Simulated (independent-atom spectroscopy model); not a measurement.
Simulated ion backscattering from a thin film (Rutherford cross sections with L'Ecuyer screening, mean atomic weights, no energy loss or resonances); ideal resolution, and atoms about as light as the ion give no peak. Conditions: 2 MeV ⁴He ions, scattering angle 170°.

Q: Which composition gives this spectrum?

```csv
energy (keV),relative intensity
856,6.3
1660,11.5
1801,100.0
```

In this model the signal per atom, relative to the largest, is 0.0189 for the peak at 856, 0.346 for the peak at 1660, 1.00 for the peak at 1801.

A. Rb₃EuF₆
B. RbEu₃F₁₀
C. Rb₂Eu₄F₁₁
D. Rb₂Eu₂F₉

A: B. Assignments: 856 F, 1660 Rb, 1801 Eu. Intensity over signal per atom gives F 6.3/0.0189 ≈ 330, Rb 11.5/0.346 ≈ 33, Eu 100.0/1.00 ≈ 100, in the ratio 10 : 1 : 3.
